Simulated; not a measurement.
# How far is this TiSi2 from the hull?

These are results of DFT PBE, scalar-relativistic, plane waves, PAW, not measurements. All cells share a 420 eV cutoff and Γ-centred k meshes spaced at most about 0.3 Å⁻¹ (about 0.25 or finer for metals, 2π included). No spin polarisation.

Formation energies are uncorrected and refer to the elements' standard structures at the same level.

Temperature and zero-point effects are left out.

The competitors are the elements and 6 reference phases of this chemical system (from databases or known types: Ti3Si, Ti5Si, Ti5Si3, Ti5Si4, TiSi, TiSi2), relaxed at the same level; other known phases may be missing.

The candidate was reached from: random cell.

```xyz
3
Lattice="3.2025 0.0000 0.0000 0.0000 3.2025 0.0000 0.0000 0.0000 5.1747" Properties=species:S:1:pos:R:3 pbc="T T T"
Ti    1.6013    1.6013    1.4871
Si    1.6013    1.6013    4.0972
Si    0.0000    0.0000    0.1297
```

**Question.** Is it stable, and against what?

**Answer.** Not the lowest form: another structure of the same formula lies lower. Its formation energy is 0.183 eV/atom. The lowest competing phase at this composition is this:

```
phase    space group             source  share of atoms  ΔE_f (eV/atom)
TiSi2  Cmcm (No. 63)  Materials Project          1.0000          -0.566
```

The candidate lies 0.75 eV/atom above this phase. The candidate matches no cell in the subsets of the Crystallography Open Database and the Materials Project at hand. The margin is far too high for a likely synthesis. The Crystallography Open Database lists this formula in another space group (No. 69, 70).
